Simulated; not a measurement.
ZnGaNO in space group Pmc2_1 (No. 26; Zn on 2b, Ga on 2a, N on 2a, O on 2b) under volume change, plane-wave PAW PBEsol, shape and atoms relaxed at each volume.

| V (Å³/atom) | E − E(relaxed) (meV/atom) | P (GPa) | gap on the k-mesh (eV) |
|---|---|---|---|
| 10.619 | 54.3 | 18.04 | 0.68 |
| 10.969 | 22.7 | 11.01 | 0.57 |
| 11.319 | 5.4 | 5.05 | 0.48 |
| 11.669 | 0.0 | 0.00 | 0.39 |
| 12.019 | 4.8 | -4.27 | 0.31 |
| 12.369 | 18.2 | -7.86 | 0.24 |
| 12.719 | 38.7 | -10.87 | 0.18 |

Problem. What does a third-order Birch–Murnaghan fit give for V₀, B₀ and B′?

Solution. V₀ = 11.67 Å³/atom, B₀ = 154 GPa, B′ = 4.6.

Problem. How does the gap respond to pressure near equilibrium?

Solution. dE_g/d ln V ≈ -2.7 eV, so dE_g/dP = −(dE_g/d ln V)/B₀ ≈ 18 meV/GPa (for the gap sampled on this mesh).

The workflow started from a Materials Project entry (that database holds measured and hypothetical structures alike); the Crystallography Open Database copy checked does not list it. Whether it is the stable phase at ambient conditions was not checked. The PBEsol relaxation kept the symmetry of its start; whether a distortion lowers the energy is not shown. Scalar-relativistic: spin–orbit coupling is off unless named, which matters more the heavier the elements.

Potentials: the later of the program's two PAW sets.
